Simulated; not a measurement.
MgAl$_{3}$N$_{3}$O in space group Pm (No. 6; Pearson symbol mP8) under volume change, DFT-PBEsol with PAW potentials, shape and atoms relaxed at each volume.

```csv
V (Å³/atom),E − E(relaxed) (meV/atom),P (GPa),gap on the k-mesh (eV)
9.948,53.1,18.66,2.35
10.276,22.4,11.50,2.15
10.604,5.3,5.33,1.96
10.932,0.0,0.00,1.80
11.260,4.8,-4.57,1.65
11.588,18.3,-8.49,1.51
11.916,39.1,-11.84,1.39
```

What does a third-order Birch–Murnaghan fit give for V₀, B₀ and B′?

V₀ = 10.93 Å³/atom, B₀ = 164 GPa, B′ = 4.0.

How does the gap respond to pressure near equilibrium?

dE_g/d ln V ≈ -5.3 eV, so dE_g/dP = −(dE_g/d ln V)/B₀ ≈ 32 meV/GPa (for the gap sampled on this mesh).

The start of the workflow was typed in or built on a structure type; neither database checked (COD, Materials Project) lists it. Its standing as an ambient phase is unchecked. Symmetry was held in the PBEsol relaxation; whether a distortion lowers the energy is not shown.

Potentials: the earlier of the program's two PAW sets. The files were generated under PBE; for other functionals the program regenerates the frozen cores, and for LDA and PBEsol the local potential too.
